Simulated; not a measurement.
TlF built on the rocksalt prototype, relaxed with r2SCAN: it is cubic, Fm-3m (No. 225); conventional cell a = 5.566 Å, 21.55 Å³ an atom. Around Tl lie 6 F at 2.78 Å; around F lie 6 Tl at 2.78 Å. The cell was then strained (x, y and z are the cube axes), with the atoms relaxed again; stress is positive in compression. (Calculated; spin-unpolarised; the phase may be known or hypothetical.)

- Uniaxial -0.5 % along z, other directions held: r2SCAN's stress changes by +0.35 GPa along the strain and +0.12 GPa across it.
- Isotropic +1.5 % on every length: the pressure changes by -1.56 GPa, and the HSE06 gap (L) goes from 2.982 to 3.164 eV.
- Epitaxial strain of -1.5 % in the (001) plane: the free normal strain is +1.14 % and the in-plane stress changes by +1.26 GPa.

**Question.** Estimate C₁₁, C₁₂ and the bulk modulus from the uniaxial step.

**Answer.** With compression positive, C₁₁ ≈ −Δσ∥/ε = (-0.35)/(-0.0050) = 70 GPa and C₁₂ ≈ (-0.12)/(-0.0050) = 24 GPa; B = (C₁₁ + 2C₁₂)/3 = 39 GPa. A one-sided step carries third-order terms: it reads high by some per cent.

**Question.** What bulk modulus does the isotropic step give?

**Answer.** Δ ln V = 3 ln(1.0150) = +0.0447, so B ≈ −ΔP/Δ ln V = 35 GPa, against 39 GPa from C₁₁ and C₁₂; one-sided steps of finite size carry third-order terms.

**Question.** Give the volume deformation potential of that gap and its pressure coefficient.

**Answer.** a_V = ΔE_g/Δ ln V = (+0.182)/(+0.0447) = +4.07 eV; dE_g/dP = −a_V/B = -117 meV/GPa, with HSE06's gap and r2SCAN's modulus.

**Question.** What do the film's normal strain and stress say about the elastic constants?

**Answer.** ε⊥/ε∥ = (+0.0114)/(-0.0150) = -0.76, which linear elasticity sets to −2C₁₂/C₁₁ = -0.69 from the uniaxial step. The biaxial modulus is M = −Δσ/ε∥ = 84 GPa (C₁₁ + C₁₂ − 2C₁₂²/C₁₁ = 78 GPa).

**Question.** How much elastic energy does the film store, with 21.55 Å³ an atom?

**Answer.** u = M ε∥² = −Δσ ε∥ = -1.26 × (-0.0150) = 0.0189 GPa, and 1 GPa Å³ is 6.2415 meV: 2.54 meV an atom. The total energies of the two runs differ by 2.47 meV an atom.

Spin-orbit coupling is left out; in compounds of Pb, Bi, Tl or Hg it can lower a gap by up to about 1 eV, split its edges or invert the bands.

The meshes of the hybrids are coarse, so their gaps aren't converged to the digits shown.

Wall-clock times with 2 atoms in the input: r2SCAN single point (4 runs), 1.2 to 1.9 s each; HSE06 single point (2 runs), 24 s each. They ran on 4 threads of Arm Neoverse V1. Launch command: `dft run input.yaml --threads 4 --pin off --max-ram 4608MiB --backend cpu --events-out ev --progress --plain --runs-dir out`. The times give a sense of scale, and aren't a controlled comparison. The hosts were shared with other jobs. The program was a development build.
